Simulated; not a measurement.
Relaxed-ion elastic tensor of GaN (wurtzite, P6_3mc) in GPa (Voigt order), PBEsol in a plane-wave PAW code; density 6.11 g/cm³, 11.37 Å³ per atom.

```
 344   128  92.3   0.0   0.0   0.0
 128   344  92.3   0.0   0.0   0.0
92.3  92.3   381   0.0   0.0   0.0
 0.0   0.0   0.0  91.5   0.0   0.0
 0.0   0.0   0.0   0.0  91.5   0.0
 0.0   0.0   0.0   0.0   0.0   108
```

Question: Is the crystal mechanically stable?

Answer: Yes: the smallest eigenvalue of C is 91.5 GPa.

Question: Work out the Voigt, Reuss and Hill averages.

Answer: K_V = 188, K_R = 188, K_H = 188; G_V = 109, G_R = 106, G_H = 107 GPa.

Question: Give Young's modulus, Poisson's ratio, Pugh's ratio and the universal anisotropy index.

Answer: E = 9KG/(3K + G) = 270 GPa; ν = 0.26; K/G = 1.76 (near the Pugh limit of 1.75, no verdict); A_U = 5G_V/G_R + K_V/K_R − 6 = 0.14.

Question: Estimate the sound speeds and the Debye temperature.

Answer: v_l = √((K + 4G/3)/ρ) = 7360 m/s, v_t = √(G/ρ) = 4190 m/s, mean 4650 m/s; Θ = (h/k)(3n/4πV)^(1/3) v_m = 616 K.

Question: Solve the Christoffel equation for the three sound speeds along x, y, z.

Answer: Eigenvalues of C_ijkl n_j n_l equal ρv² (piezoelectric stiffening left out). In km/s, slowest first: x 3.87, 4.21, 7.50; y 3.87, 4.21, 7.50; z 3.87, 3.87, 7.90.

Question: How much does each axis shrink under pressure?

Answer: Linear compressibilities β_i = Σ_j S_ij (j = 1 to 3): x 1.8, y 1.8, z 1.8 per TPa.

Symmetry was held in the PBEsol relaxation.

Potentials: the earlier of the program's two PAW sets. The files were generated under PBE; for other functionals the program regenerates the frozen cores, and for LDA and PBEsol the local potential too.
